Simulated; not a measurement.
The relaxed structure here is a generated cell of Cu: the first start was made by placing the elements on the sites of a structure type, and the end was not matched to a known phase here, so it may be hypothetical. Known forms of Cu include space group No. 225.

One stationary structure of Cu. Space group Pm-3n (No. 223). Calculation: PBE (plane waves to 420 eV, PAW, scalar-relativistic).

Space group Pm-3n (No. 223); a = 4.613 Å, b = 4.613 Å, c = 4.613 Å, α = 90.00°, β = 90.00°, γ = 90.00°

| atom | site | symmetry | x | y | z |
|---|---|---|---|---|---|
| Cu | 6c | -4m.2 | 0.0000 | 0.5000 | 0.2500 |
| Cu | 2a | m-3. | 0.0000 | 0.0000 | 0.0000 |

| Quantity | Value |
|---|---|
| Volume per atom | 12.27 Å³ |
| Band gap | no gap (metallic) |
| Density of states at the Fermi level | about 0.28 states/eV/atom (0.05 eV Fermi–Dirac broadening, 10×10×10 k-mesh) |
| Shortest distances | Cu–Cu 2.31 Å |
| k-mesh | 10×10×10 |

No spin polarisation in the result.

The run could not lose the symmetry of its start: the end is stationary, and may be a saddle point rather than a minimum.

All atoms sit on sites fixed by symmetry, so only the cell could relax.
